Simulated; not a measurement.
CaZn2Sb2:
Space group P-3m1 (No. 164); a = 4.440 Å, b = 4.440 Å, c = 7.461 Å, α = 90.00°, β = 90.00°, γ = 120.00°

| atom | site | symmetry | x | y | z |
|---|---|---|---|---|---|
| Zn | 2d | 3m. | 0.6667 | 0.3333 | 0.3681 |
| Ca | 1a | -3m. | 0.0000 | 0.0000 | 0.0000 |
| Sb | 2d | 3m. | 0.3333 | 0.6667 | 0.2587 |

Relaxed at zero pressure with the unnamed program at the r²SCAN level (PAW).

**Question.** The volume is raised by 3 % and shape and atoms relax at that volume. What pressure results, and how do the axes share the change?

**Answer.** -1.4 GPa; a 0.9 %, b 0.9 %, c 1.2 %; the energy rises by 3 meV/atom.

**Question.** The gap sampled on the k-mesh is 0.13 eV before. And after?

**Answer.** 0.07 eV.

**Question.** Give the new structure.

**Answer.** 
Space group P-3m1 (No. 164); a = 4.479 Å, b = 4.479 Å, c = 7.553 Å, α = 90.00°, β = 90.00°, γ = 120.00°

```csv
atom,site,symmetry,x,y,z
Zn,2d,3m.,0.6667,0.3333,0.3677
Ca,1a,-3m.,0.0000,0.0000,0.0000
Sb,2d,3m.,0.3333,0.6667,0.2604
```

The phase is kept; no other phase was compared at this pressure.

The workflow started from an entry of the Crystallography Open Database (COD). Its standing as an ambient phase is unchecked. Symmetry was held in the r²SCAN relaxation; whether a distortion lowers the energy is not shown. Spin–orbit coupling is left out wherever it is not named.

Potentials: the later of the program's two PAW sets.
